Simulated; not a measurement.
Each is relaxed and computed with plane-wave PAW PBEsol. Which is the only metal?
A) MnF2, Pbcn (Mn on 4c, F on 8d)
B) B4C, R-3m (B on 18h, B on 18h, C on 6c, C on 3b)
C) Mo2C, Pbcn (Mo on 8d, C on 4c)
D) SnC, zinc blende

C, Mo2C, Pbcn (Mo on 8d, C on 4c). Mo2C: metal; SnC: gap 0.77 eV (direct); MnF2: gap 2.05 eV (indirect); B4C: gap 1.46 eV (indirect). Spin orders computed, not proven ground states: MnF2, Pbcn (Mn on 4c, F on 8d) antiferromagnetic. Typed or built starts, not in the databases checked: SnC, zinc blende. Standing as an ambient phase not checked: Mo2C, Pbcn (Mo on 8d, C on 4c); MnF2, Pbcn (Mn on 4c, F on 8d); B4C, R-3m (B on 18h, B on 18h, C on 6c, C on 3b). All cells were relaxed under the symmetry of their starts (and spin orders); stability against distortions was not tested throughout. Cells of antiferromagnets are given as chemical subcells. Rows with no word on spin ran without spin polarisation. No Hubbard U is applied. Scalar-relativistic: spin–orbit coupling is off unless named, which matters more the heavier the elements.

Potentials: the earlier of the program's two PAW sets. The files were generated under PBE; for other functionals the program regenerates the frozen cores, and for LDA and PBEsol the local potential too.
